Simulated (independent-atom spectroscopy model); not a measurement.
Data sheet for SrAsPt from an independent-atom model

Density 8.348 g/cm³ (from a DFT-relaxed cell); formula mass 358 g/mol; mass fractions Sr 24.5 %, As 20.9 %, Pt 54.6 %.

**Microprobe k-ratios.** Simulated microprobe data: single-scattering Monte Carlo (8000 tracks, Dirac elastic cross sections, Joy-Luo stopping), k-ratios against notional pure-element standards, absorption on the way out, no fluorescence or Coster-Kronig feeding. H to Be give no line.

Beam 20 keV at normal incidence, take-off angle 52.5°.

| line | mass share (%) | k-ratio | k / mass fraction | escaping fraction | mean depth (nm) |
| --- | --- | --- | --- | --- | --- |
| Sr Lα | 24.5 | 0.200 | 0.82 | 0.58 | 350 |
| As Lα | 20.9 | 0.169 | 0.81 | 0.50 | 360 |
| Pt Mα | 54.6 | 0.390 | 0.71 | 0.54 | 350 |

**Electron backscattering and penetration.** Simulated by single-scattering Monte Carlo in a thick homogeneous target (6000 tracks per energy, so values carry statistical noise): Dirac partial-wave elastic cross sections of free atoms and continuous slowing down by the Joy-Luo formula, without straggling or secondary electrons. Tracks are followed down to 3 % of the beam energy or 100 eV, whichever is larger.

Beam tilt 45° from the normal.

| beam (keV) | backscatter coefficient | mean exit energy / beam energy | depth holding 99 % of tracks (nm) | median deposition depth (nm) | radius holding 90 % of exits (nm) |
| --- | --- | --- | --- | --- | --- |
| 2 | 0.46 | 0.72 | 39 | 9.4 | 20 |
| 25 | 0.52 | 0.78 | 1600 | 430 | 890 |
| 30 | 0.53 | 0.79 | 2100 | 590 | 1200 |

Of two timed runs behind this (inputs of 6 atoms), the shorter took 1.1 s of wall time and the longer 2.1 s, on one thread of Intel Xeon at 2.6 GHz. The hosts were shared with other jobs.
